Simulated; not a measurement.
# Te3Pb2 and its competing phases

All numbers below come from DFT PBE, scalar-relativistic, plane waves, PAW. Settings: cutoff 420 eV, Γ-centred meshes spaced at most about 0.3 Å⁻¹, and about 0.25 Å⁻¹ or finer for metals (2π included), Gaussian smearing. No spin polarisation.

Formation energies are uncorrected and refer to the elements' standard structures at the same level.

Temperature and zero-point effects are left out. Weakly bound directions are ill-defined at this level, which has no dispersion term (Te3Pb2 R-3m). These runs have no spin–orbit coupling, which can matter for Pb and Te. The reference form of Te is held partly by dispersion forces, which this level lacks.

The competitors are the elements and 1 reference phase of this chemical system (from databases or known types: TePb), relaxed at the same level; other known phases may be missing.

The candidate was reached from: random cell.

```
Te Pb
1.0
     3.74202    2.16045    7.91235
    -3.74202    2.16045    7.91235
     0.00000   -4.32091    7.91235
Te Pb
3 2
Direct
  0.00000 0.00000 0.50000
  0.50000 0.00000 0.00000
  0.00000 0.50000 0.00000
  0.08106 0.08106 0.08106
  0.91894 0.91894 0.91894
```

Question: Is it stable, and against what?

Answer: Not stable. Its formation energy is 0.322 eV/atom. The lowest competing mixture at this composition is this:

| phase | space group | source | share of atoms | ΔE_f (eV/atom) |
| --- | --- | --- | --- | --- |
| Te | - | element | 0.2000 | 0.000 |
| TePb | Fm-3m (No. 225) | textbook type | 0.8000 | -0.408 |

The mixture lies at -0.326 eV/atom, and the candidate lies 0.65 eV/atom above it. The candidate matches no cell in the subsets of the Crystallography Open Database and the Materials Project at hand. A phase this far over the hull is unlikely to be made.
